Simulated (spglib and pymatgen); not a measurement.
# YSi2: a form to analyse

```cif
data_Si2Y
_chemical_formula_sum 'Y1 Si2'
_space_group_name_H-M_alt 'P6/mmm'
_space_group_IT_number 191
_space_group_name_Hall '-P 6 2'
_cell_length_a 4.07549
_cell_length_b 4.07549
_cell_length_c 3.99013
_cell_angle_alpha 90.000
_cell_angle_beta 90.000
_cell_angle_gamma 120.000
loop_
_atom_site_label
_atom_site_type_symbol
_atom_site_symmetry_multiplicity
_atom_site_Wyckoff_symbol
_atom_site_fract_x
_atom_site_fract_y
_atom_site_fract_z
_atom_site_occupancy
Y1 Y 1 a 0.00000 0.00000 0.00000 1
Si1 Si 2 d 0.33333 0.66667 0.50000 1
```

### Question
Compute the powder pattern for neutron radiation (λ = 1.5401 Å).

### Answer
Simulated powder pattern, neutron, λ = 1.5401 Å (kinematic, ideal powder, no thermal factors, coherent scattering alone; the 30 strongest lines at most, above 1 %, up to 2θ = 90°):

```json
[
 {"2θ (°)": "25.20", "d (Å)": "3.529", "I/Imax (%)": "8.0", "hkl": "(1 0 -1 0)"},
 {"2θ (°)": "33.87", "d (Å)": "2.644", "I/Imax (%)": "100", "hkl": "(1 0 -1 1)"},
 {"2θ (°)": "44.41", "d (Å)": "2.038", "I/Imax (%)": "56", "hkl": "(1 1 -2 0)"},
 {"2θ (°)": "45.41", "d (Å)": "1.995", "I/Imax (%)": "18", "hkl": "(0002)"},
 {"2θ (°)": "51.74", "d (Å)": "1.765", "I/Imax (%)": "2.2", "hkl": "(2 0 -2 0)"},
 {"2θ (°)": "52.64", "d (Å)": "1.737", "I/Imax (%)": "4.2", "hkl": "(1 0 -1 2)"},
 {"2θ (°)": "57.00", "d (Å)": "1.614", "I/Imax (%)": "41", "hkl": "(2 0 -2 1)"},
 {"2θ (°)": "65.39", "d (Å)": "1.426", "I/Imax (%)": "60", "hkl": "(1 1 -2 2)"},
 {"2θ (°)": "70.51", "d (Å)": "1.334", "I/Imax (%)": "2.7", "hkl": "(2 1 -3 0)"},
 {"2θ (°)": "71.26", "d (Å)": "1.322", "I/Imax (%)": "2.7", "hkl": "(2 0 -2 2)"},
 {"2θ (°)": "74.98", "d (Å)": "1.265", "I/Imax (%)": "55", "hkl": "(2 1 -3 1)"},
 {"2θ (°)": "76.44", "d (Å)": "1.245", "I/Imax (%)": "27", "hkl": "(1 0 -1 3)"},
 {"2θ (°)": "81.77", "d (Å)": "1.176", "I/Imax (%)": "23", "hkl": "(3 0 -3 0)"},
 {"2θ (°)": "87.96", "d (Å)": "1.109", "I/Imax (%)": "4.3", "hkl": "(2 1 -3 2)"}
]
```

Structure: Materials Project mp-2568, relaxed with DFT. Analysis: spglib and pymatgen, 0.01 Å.
